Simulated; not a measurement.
VO2 (Pa-3), relaxed with PBEsol (plane waves, PAW): a = 4.741 Å, b = 4.741 Å, c = 4.741 Å, α = 90.00°, β = 90.00°, γ = 90.00°.

```
Item                                                                            Value
---------------------------  --------------------------------------------------------
ΔH_f (eV/atom)                                                                  -2.17
B₀ by P(V) fit (GPa)                                                              278
spin order and moments (μB)  ferromagnetic; net 0.33 per atom; largest site about 1.2
```

The same phase is relaxed and computed with PBE in the same code. What are the cell and these values now?

a = 4.7950 Å, b = 4.7950 Å, c = 4.7950 Å, α = 90.00°, β = 90.00°, γ = 90.00°.

ΔH_f (eV/atom): -2.09
B₀ by P(V) fit (GPa): 253
spin order and moments (μB): ferromagnetic; net 0.33 per atom; largest site about 1.2

Spin orders computed, not proven ground states: VO2, Pa-3 (V on 4a, O on 8c) with PBEsol ferromagnetic; VO2, Pa-3 (V on 4a, O on 8c) with PBE ferromagnetic. Typed or built starts, not in the databases checked: VO2, Pa-3 (V on 4a, O on 8c). All cells were relaxed under the symmetry of their starts (and spin orders); stability against distortions was not tested throughout. No Hubbard U is applied.

Potentials: the later of the program's two PAW sets.

The program is a plane-wave DFT code.

Formation energies count from the lowest solids of the elements computed at the same level, not from gases.
